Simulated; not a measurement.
Zr₂NO₂:
```yaml
crystal:
  lattice:
    - [3.24807, 0.00000, 0.00000]
    - [-1.62403, 2.81291, 0.00000]
    - [0.00000, 0.00000, 36.00000]
  atoms:
    - { symbol: O, position: [0.33333, 0.66667, 0.43574] }
    - { symbol: Zr, position: [0.66667, 0.33333, 0.46245] }
    - { symbol: N, position: [0.00000, 0.00000, 0.50000] }
    - { symbol: Zr, position: [0.33333, 0.66667, 0.53755] }
    - { symbol: O, position: [0.66667, 0.33333, 0.56426] }
```
The layer is periodic in x and y and isolated along z.

Relaxed with r²SCAN+D4.

Q: All from r²SCAN+D4 in a plane-wave PAW code, unless another level is named. Give the electronic character.

A: metallic.

Q: Next, the work function?

A: 4.58 eV.

Q: Predict the gap with spin–orbit coupling.

A: none.

Space group P-3m1 (M2XT2 MXene (fcc sites)-type). The layer was typed in or built on a layer type; whether it exists free-standing was not checked. The cell was relaxed with r²SCAN+D4 under the symmetry of its start; its stability against distortions is not shown here. The workflow began spin-polarised and lost its moments. Spin–orbit coupling is left out wherever it is not named.

Potentials: the later of the program's two PAW sets.
